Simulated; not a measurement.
Data:

LaN:
Space group F-43m (No. 216); a = b = c = 5.547 Å, α = β = γ = 90.00°

```json
[
 {"atom": "N", "site": "4d", "symmetry": "-43m", "x": "0.7500", "y": "0.7500", "z": "0.7500"},
 {"atom": "La", "site": "4a", "symmetry": "-43m", "x": "0.0000", "y": "0.0000", "z": "0.0000"}
]
```
(The calculation used a cell of 2 atoms; values per cell refer to that cell.)

This is the PBEsol-relaxed structure.

**Question.** All from plane-wave PAW PBEsol, unless another level is named. Estimate the HSE06 gap on the PBEsol cell.

**Answer.** 2.20 eV.

**Question.** Give the hole effective mass with spin–orbit coupling.

**Answer.** 0.69, 1.00, 1.00 mₑ (principal values).

**Question.** Give the smallest direct gap on the standard path.

**Answer.** 2.22 eV.

The start of the workflow was typed in or built on a structure type; neither database checked (COD, Materials Project) lists it. COD files the formula under space group No. 225, so this cell is another polymorph or a model. Its standing as an ambient phase is unchecked. The cell was relaxed with PBEsol under the symmetry of its start; phonons on a q-mesh show no instability. Spin–orbit coupling is left out wherever it is not named.

Potentials: the earlier of the program's two PAW sets. The files were generated under PBE; for other functionals the program regenerates the frozen cores, and for LDA and PBEsol the local potential too.
